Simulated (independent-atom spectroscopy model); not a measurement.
**X-ray reflectivity of VO₂ / Nb₂O₅ / BaTiO₃ / Al₂O₃**

Calculated: specular X-ray reflectivity by Parratt recursion with Névot-Croce roughness and Henke factors; no beam divergence or background; θ is the grazing angle of incidence, not 2θ. Photon energy 8047.8 eV; layers from the top.

```csv
layer,density (g/cm³),thickness (nm),roughness of its top (nm)
VO₂,3.99,4.83,0.91
Nb₂O₅,4.24,25.9,0.67
BaTiO₃,5.79,11.2,0.86
Al₂O₃,3.95,substrate,0.39
```

(θ (°), log₁₀ R): (0.070, -0.01), (0.090, -0.02), (0.110, -0.02), (0.130, -0.03), (0.150, -0.03), (0.170, -0.04), (0.190, -0.04), (0.210, -0.05), (0.230, -0.06), (0.250, -0.08), (0.270, -0.12), (0.290, -0.29), (0.310, -1.27), (0.330, -0.61), (0.350, -1.06), (0.370, -2.48), (0.390, -1.26), (0.410, -1.27), (0.430, -1.76), (0.450, -2.54), (0.470, -2.13), (0.490, -2.06), (0.510, -2.23), (0.530, -2.30), (0.550, -2.28), (0.570, -2.46), (0.590, -3.05), (0.610, -3.05), (0.630, -2.53), (0.650, -2.40), (0.670, -2.58), (0.690, -3.17), (0.710, -3.97), (0.730, -3.07), (0.750, -2.83), (0.770, -2.93), (0.790, -3.30), (0.810, -3.71), (0.830, -3.53), (0.850, -3.44), (0.870, -3.62), (0.890, -3.90), (0.910, -3.70), (0.930, -3.47), (0.950, -3.50), (0.970, -3.86), (0.990, -5.05), (1.010, -4.26), (1.030, -3.73), (1.050, -3.64), (1.070, -3.84), (1.090, -4.48), (1.110, -5.70), (1.130, -4.37), (1.150, -4.13), (1.170, -4.25), (1.190, -4.75), (1.210, -5.31), (1.230, -4.73), (1.250, -4.56)

The reflectivity stays below one half from 0.31° on. Away from its ends the grid shows 11 minima deeper than 0.02 in log₁₀ R, and log₁₀ R is -4.6 at 1.25°.
